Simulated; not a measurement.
Given:

LaSe (rock salt, Fm-3m), a = 6.1064 Å, b = 6.1064 Å, c = 6.1064 Å, α = 90.00°, β = 90.00°, γ = 90.00°; the cell used has 2 atoms.

This is the r²SCAN-relaxed structure.

### Question
All from r²SCAN in a plane-wave PAW code, unless another level is named. Estimate the electronic character.

### Answer
metallic (no gap).

### Question
And the formation energy from the elements (no fitted shifts)?

### Answer
-218 kJ/mol of atoms.

### Question
Give the density of states at the Fermi level.

### Answer
0.68 states/eV per atom (mean over ±0.08 eV).

The first step of the workflow began from a Materials Project structure, measured or hypothetical; the Crystallography Open Database files this formula in space group No. 225, but the cells were not matched. Its standing as an ambient phase is unchecked. The cell was relaxed with r²SCAN under the symmetry of its start; whether a distortion lowers the energy is not shown. With an odd number of electrons in the cell and no spin polarisation, the count alone makes it a metal. The references are the lowest solids computed at this level, not always the standard phases. Scalar-relativistic: spin–orbit coupling is off unless named, which matters more the heavier the elements.

Potentials: the later of the program's two PAW sets.
